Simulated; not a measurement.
Ru:
```xyz
2
Lattice="2.6905 0.0000 0.0000 -1.3452 2.3300 0.0000 0.0000 0.0000 4.2510" Properties=species:S:1:pos:R:3 pbc="T T T"
Ru     1.3452     0.7767     3.1883
Ru     0.0000     1.5534     1.0628
```

Relaxed with PBEsol. Special points in fractions of this cell's reciprocal vectors: Γ (0.000, 0.000, 0.000); M (0.500, 0.000, 0.000); K (0.333, 0.333, 0.000); A (0.000, 0.000, 0.500); L (0.500, 0.000, 0.500); H (0.333, 0.333, 0.500).

Task: List the band energies nearest the Fermi level at these points for DFT-PBEsol with spin–orbit coupling with PAW potentials.

Result: In eV from the Fermi level; about four levels below and three above (degenerate sets whole), none deeper than 8.9 eV; points with the same levels are listed once.

```
k                    below                above
-  -----------------------  -------------------
Γ  -1.54 -1.54 -1.40 -1.40  1.09 1.09 1.20 1.20
M  -1.93 -1.93 -1.61 -1.61  1.42 1.42 1.79 1.79
K  -2.94 -2.94 -1.17 -1.17  0.92 0.92 1.07 1.07
A  -2.78 -2.78 -2.78 -2.78  0.49 0.49 0.49 0.49
L  -1.16 -1.16 -1.16 -1.16  0.38 0.38 0.38 0.38
H  -1.39 -1.39 -1.18 -1.18  1.19 1.19 1.24 1.24
```

Space group P6_3/mmc (hcp (Mg type)). Symmetry was held in the PBEsol relaxation; of distortions, only those at the zone centre were tested. No spin polarisation was allowed.

Potentials: the earlier of the program's two PAW sets. The files were generated under PBE; for other functionals the program regenerates the frozen cores, and for LDA and PBEsol the local potential too.
